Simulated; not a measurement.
## 209Bi NMR of the central transition in Bi₂S₃

Cell: a structure deposited in the COD (listed for 9.2 GPa), its atoms then relaxed with PBE in this cell.

```cif
data_Bi2S3
_symmetry_space_group_name_H-M 'Pnma'
_symmetry_Int_Tables_number 62
_cell_length_a 10.6340
_cell_length_b 3.8423
_cell_length_c 10.4630
_cell_angle_alpha 90.000
_cell_angle_beta 90.000
_cell_angle_gamma 90.000
loop_
_atom_site_label
_atom_site_type_symbol
_atom_site_symmetry_multiplicity
_atom_site_Wyckoff_symbol
_atom_site_fract_x
_atom_site_fract_y
_atom_site_fract_z
Bi1 Bi 4 c 0.9905 0.2500 0.6778
Bi5 Bi 4 c 0.3204 0.2500 0.4727
S9 S 4 c 0.0518 0.2500 0.1282
S13 S 4 c 0.3747 0.2500 0.0598
S17 S 4 c 0.2234 0.2500 0.7951
```

One atom of each set is listed.

Method: Kohn–Sham DFT, r2SCAN, plane waves and PAW, scalar-relativistic, 500 eV cutoff, Γ-centred 3×7×3 k-points, Fermi–Dirac smearing 0.02 eV.

209Bi has I = 9/2 and Q = -516.0 mb (Pyykkö 2018); at 21.1 T its Larmor frequency is ν₀ = 146.9 MHz (from the bare nuclear moment; shielding lowers the observed one by a per cent or two). Only the quadrupole interaction is simulated: positions count from each site's isotropic chemical shift, and shift anisotropy, dipolar and J coupling are left out.

Simulated pattern of one Bi site (static powder, Gaussian broadening 5 kHz):

(offset (kHz), height): (-102.7, 0), (-95.6, 54), (-88.5, 100), (-81.4, 59), (-74.2, 47), (-67.1, 40), (-60.0, 37), (-52.9, 34), (-45.7, 32), (-38.6, 31), (-31.5, 30), (-24.3, 29), (-17.2, 29), (-10.1, 29), (-3.0, 28), (4.2, 23), (11.3, 24), (18.4, 26), (25.5, 28), (32.7, 32), (39.8, 40), (46.9, 66), (54.0, 48), (61.2, 0)

Q: Which |C_Q| and η does the pattern imply?

A: The pattern spans 147 kHz before broadening and its centre of gravity is at -28.0 kHz, which fixes P_Q; the places of the horns and steps fix η. That gives P_Q = 54.4 MHz, |C_Q| = 54.4 MHz and η = 0.01, the values that the calculation gives site Bi1 (7 S at 2.70–2.85 Å). The other sites have |C_Q| = 120 MHz. The sign of C_Q can't be read from the pattern.

At this cell the r2SCAN pressure is 11 GPa, so with r2SCAN the cell would grow if it were relaxed. Spin–orbit coupling is left out, which by the program's warning shifts gradients at and beside heavy atoms such as Bi by some per cent, and by up to a factor of two. Newer work puts Q(²⁰⁹Bi) near −420 mb, which would lower these couplings by about a fifth.

Cost: the run behind this (20 atoms in its input) took 2.5 min on 2 threads of Arm Neoverse N1, with a peak memory of 2 GiB. Launch command: `dft run input.yaml --threads 2 --pin off --max-ram 5120MiB --backend cpu --events-out ev --progress --plain --runs-dir out`. The host was shared with other jobs. The program was a development build.
